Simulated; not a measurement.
PbSe (rock salt, Fm-3m) at seven volumes, DFT-PBE with PAW potentials, scaled uniformly. One row is withheld.

```json
[
 {"V (Å³/atom)": "27.336", "P (GPa)": "5.44", "gap on the k-mesh (eV)": "0.12"},
 {"V (Å³/atom)": "28.237", "P (GPa)": "3.33", "gap on the k-mesh (eV)": "0.23"},
 {"V (Å³/atom)": "29.138", "P (GPa)": "1.53", "gap on the k-mesh (eV)": "0.34"},
 {"V (Å³/atom)": "30.040", "P (GPa)": "0.01", "gap on the k-mesh (eV)": "0.43"},
 {"V (Å³/atom)": "30.941", "P (GPa)": "-1.29", "gap on the k-mesh (eV)": "0.51"},
 {"V (Å³/atom)": "31.842", "P (GPa)": "?", "gap on the k-mesh (eV)": "?"},
 {"V (Å³/atom)": "32.743", "P (GPa)": "-3.32", "gap on the k-mesh (eV)": "0.65"}
]
```

**Question.** Fit the shown pressures and predict the withheld one.

**Answer.** P = (3/2)B₀(x^(7/2) − x^(5/2))[1 + (3/4)(B′ − 4)(x − 1)] with x = (V₀/V)^(2/3). Least squares on the six rows gives V₀ = 30.045 Å³/atom, B₀ = 46.7 GPa, B′ = 4.43. At V = 31.842, x = 0.9620 and P = -2.39 GPa. The run itself gave -2.38 GPa.

**Question.** Do the same for the gap.

**Answer.** A parabola in y = ln(V/V₀) gives E_g = 0.43 + (2.9)y + (-4)y² eV; at y = 0.0581 that is 0.58 eV. The run gave 0.59 eV.

The cell was relaxed with PBE under the symmetry of its start. Scalar-relativistic: spin–orbit coupling is off unless named, which matters more the heavier the elements.

Potentials: the later of the program's two PAW sets.
